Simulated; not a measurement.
ZrN (rock salt), relaxed with LDA (plane waves, PAW): a = 4.525 Å, b = 4.525 Å, c = 4.525 Å, α = 90.00°, β = 90.00°, γ = 90.00°.

| Property | Value |
|---|---|
| ΔH_f (eV/atom) | -2.11 |
| B₀ by P(V) fit (GPa) | 283 |
| K_Hill (GPa) | 283 |
| G_Hill (GPa) | 168 |
| highest Γ mode, no LO–TO term (cm⁻¹) | 512 |
| Θ_D (K) | 690 |

Question: The same phase is relaxed and computed with PBEsol in the same code. What are the cell and these values now?

Answer: a = b = c = 4.553 Å, α = β = γ = 90.00°.

- ΔH_f (eV/atom): -1.92
- B₀ by P(V) fit (GPa): 268
- K_Hill (GPa): 269
- G_Hill (GPa): 162
- highest Γ mode, no LO–TO term (cm⁻¹): 499
- Θ_D (K): 678

All cells were relaxed under the symmetry of their starts (and spin orders); stability against distortions was not tested throughout. Rows with no word on spin ran without spin polarisation. Spin–orbit coupling is left out wherever it is not named.

Potentials: the earlier of the program's two PAW sets. The files were generated under PBE; for other functionals the program regenerates the frozen cores, and for LDA and PBEsol the local potential too.

The program is a plane-wave DFT code.

Formation energies count from the lowest solids of the elements computed at the same level, not from gases.
